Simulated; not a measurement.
Input:

Input:
```yaml
crystal:
  lattice:
    - [0.0, 3.3593056198, 3.3593056198]
    - [3.3593056198, 0.0, 3.3593056198]
    - [3.3593056198, 3.3593056198, 0.0]
  atoms:
    - { symbol: Sr, position: [0.0, 0.0, 0.0] }
    - { symbol: Te, position: [0.5, 0.5, 0.5] }
kpoints:
  mp_grid: { grid: [7, 7, 7] }
  band_path:
    path:
      - [[0.0, 0.0, 0.0], [0.5, 0.0, 0.5], [0.625, 0.25, 0.625]]  # Γ-X-U
      - [[0.375, 0.375, 0.75], [0.0, 0.0, 0.0], [0.5, 0.5, 0.5], [0.5, 0.25, 0.75], [0.5, 0.0, 0.5]]  # K-Γ-L-W-X
      - [VBM, CBM]
    npoints: 18
basis: { xc_grid: 2 }
hamiltonian:
  xc: pbe
  pseudopotentials: { kind: paw }
scf:
  n_extra_bands: 8
  convergence: { dr2_threshold: 0.0000000001 }
  occupations: { method: fixed }
checkpoint: { write: static.run }
output:
  forces: true
  stress: true
  eigenvalues: true
  cutoff_correction: 700 eV
  dos:
    e_range: [-15.0, 12.0]
    de: 0.05
    nscf_kmesh: { grid: [11, 11, 11] }
    projected: { site_lists: { cell: [Sr, Te] } }
```

Output (shortened):

```
Pseudopotential: Sr, paw, valence charge 10
Pseudopotential: Te, paw, valence charge 16
Functional definition: PBE
Crystal: 2 atoms, lattice volume = 75.819 Å³
Basis set: ecut = 420 eV, 1459 PW (Γ), exchange–correlation on 64×64×64 points (8 copies of the dense FFT grid, shifted against one another)
Bands: 21, of which v1, the nominal top of the filled ones, is band 13 counted from 1 (12 counted from 0)
Symmetry: 48 space group operations
Space group: Fm-3m (ITA 225), of the structure as read, at distance tolerance 4.2e-5 Å
k-points: 20 of 343
SCF iter   1: F=—  HF=-10527.678962 eV  |F-HF|=—  |Δ(HF+E_count)|=         —  Δρ=5.25e-4  dr2=3.31e-4  ethr=1.77e-3  ⟨swp⟩=6.3  Hψ=2047  notcnv=0  defer=102
preconditioner: auto → none
SCF iter   2: F=—  HF=-10527.679206 eV  |F-HF|=—  |Δ(HF+E_count)|=   2.44e-4  Δρ=1.93e-4  dr2=2.68e-5  ethr=1.27e-6  ⟨swp⟩=3.2  Hψ=1063  notcnv=0  defer=115
SCF iter   3: F=—  HF=-10527.679261 eV  |F-HF|=—  |Δ(HF+E_count)|=   5.44e-5  Δρ=6.14e-5  dr2=2.07e-6  ethr=1.03e-7  ⟨swp⟩=2.0  Hψ=455  notcnv=0  defer=115
SCF iter   4: F=—  HF=-10527.679261 eV  |F-HF|=—  |Δ(HF+E_count)|=   1.66e-7  Δρ=2.91e-5  dr2=1.46e-6  ethr=7.95e-9  ⟨swp⟩=2.0  Hψ=635  notcnv=0  defer=105
SCF iter   5: F=—  HF=-10527.679260 eV  |F-HF|=—  |Δ(HF+E_count)|=   4.86e-7  Δρ=3.16e-6  dr2=5.73e-9  ethr=5.61e-9  ⟨swp⟩=2.0  Hψ=634  notcnv=0  defer=104
SCF iter   6: F=-10527.679260 eV  HF=-10527.679260 eV  |F-HF|=2.16e-10  |Δ(HF+E_count)|=   1.54e-8  Δρ=4.79e-7  dr2=9.21e-11  ethr=1.00e-12  ⟨swp⟩=14.3  Hψ=3456  notcnv=0
SCF 1 converged in 6 iterations: F = -10527.679260 eV  dr2 = 9.21e-11
NSCF: frozen V_eff on 16 k-points
NSCF: frozen V_eff on 16 k-points
NSCF: frozen V_eff on 14 k-points
NSCF: frozen V_eff on 5 k-points
NSCF: frozen V_eff on 5 k-points
NSCF: frozen V_eff on 5 k-points
NSCF: frozen V_eff on 5 k-points
NSCF: frozen V_eff on 3 k-points
NSCF: frozen V_eff on 129 k-points
NSCF: frozen V_eff on 56 k-points
SCF converged after 6 iterations
Free energy (F): -10527.679260 eV
Harris-Foulkes:  -10527.679260 eV  (|F-HF|=2.16e-10)
Internal energy: -10527.679260 eV  (E = F + TS)
E sigma→0 (E₀):  -10527.679260 eV
Estimated correction to a cutoff of 700 eV: -0.000948 eV
Fermi energy:    6.426669 eV
--- Per-component energies (eV) ---
  E_band       = -380.203714
  E_kinetic    = 425.512373
  E_local      = -2124.283697  (includes V_loc(G=0)·N_el)
  E_nonlocal   = -107.939609
  E_hartree    = 1057.618228
  E_xc         = -298.073764
  E_vxc        = -266.827590  (∫ρ·V_xc dr)
  E_paw        = -7357.706074  (= ΣΔE_a)
  E_vpaw       = -421.901688  (= ΣTr[D̂ρ^β])
  E_aug_tail   = -0.000175  (compensation charges beyond the density's cutoff)
  E_ewald      = -2122.806542
  E_smearing   =  0.000000  (= −TS)
  E_closure    = 0.000000  (closes the sum)
  Σ components = -10527.679260   (vs F -10527.679260, Δ=0.00e0)
  [band-id]    e_kinetic+e_local+e_nonlocal+2·e_hartree+e_vxc+e_vpaw+e_augmentation_tail = -380.203930   (vs E_band -380.203714, Δ=-2.15e-4)
--- Forces (eV/Å), atoms counted from 1 ---
  atom   1  Sr     0.00000000     0.00000000     0.00000000
  atom   2  Te     0.00000000     0.00000000     0.00000000
  max |Σ_I F_I| component: 0.0 eV/Å
--- Stress (GPa, compression-positive) ---
        0.000000       0.000000       0.000000
        0.000000       0.000000       0.000000
        0.000000       0.000000       0.000000
  P = ⅓ Tr σ = 0.0000 GPa (0.000 kbar)
--- Band table (eV; the first three rows and the last of 20) ---
  k-point 0: bands = ["-28.6669", "-28.6669", "-28.6566", "-28.6566", "-28.6566", "-28.2596", "-10.2470", "-10.2470", "-10.2470", "-3.4690", "6.4267", "6.4267", "6.4267", "9.1747", "9.7460", "9.7460", "9.7460", "10.3685", "10.3685", "13.8947", "18.0999"]
  k-point 1: bands = ["-28.6669", "-28.6669", "-28.6566", "-28.6565", "-28.6565", "-28.2589", "-10.2689", "-10.2479", "-10.2479", "-3.3667", "5.6281", "6.1627", "6.1627", "9.5611", "10.0045", "10.0045", "10.3181", "10.8763", "10.8763", "14.5253", "16.3289"]
  k-point 2: bands = ["-28.6669", "-28.6669", "-28.6565", "-28.6564", "-28.6564", "-28.2574", "-10.3170", "-10.2498", "-10.2498", "-3.1233", "4.4848", "5.7074", "5.7074", "9.7245", "10.6541", "10.6541", "11.7855", "12.0867", "12.0867", "14.4338", "15.3454"]
  k-point 19: bands = ["-28.6715", "-28.6668", "-28.6565", "-28.6563", "-28.6561", "-28.2498", "-10.3065", "-10.3039", "-10.2741", "-2.9476", "4.6764", "4.8299", "5.2716", "9.9169", "10.8653", "11.1070", "12.1280", "12.4090", "13.4272", "14.7561", "14.8215"]
```

Cost: very roughly 8 core-seconds on shared cores.

The cell was relaxed with PBE under the symmetry of its start. Scalar-relativistic: spin–orbit coupling is off unless named, which matters more the heavier the elements.

Potentials: the later of the program's two PAW sets.

The program is a plane-wave DFT code.
